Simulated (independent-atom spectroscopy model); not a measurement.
Computed as the mass-weighted sum of elemental attenuation coefficients from the Elam tables. Densities come from database cells, mostly DFT-relaxed, and some compounds are hypothetical. Photon energy 20 keV.

Question: Order these materials by μ/ρ (cm²/g), smallest first.
A. Sc₃Co₂Si₃ (4.483 g/cm³)
B. LaVSe₂O (6.294 g/cm³)
C. InGaBr₄ (3.938 g/cm³)
D. PaBr₄ (5.904 g/cm³)
E. NdAl₃B₄O₁₂ (4.045 g/cm³)
F. NaBOF₂ (2.433 g/cm³)

Answer: F (1.224), E (12.54), A (16.56), B (35.34), C (43.47), D (60.04).
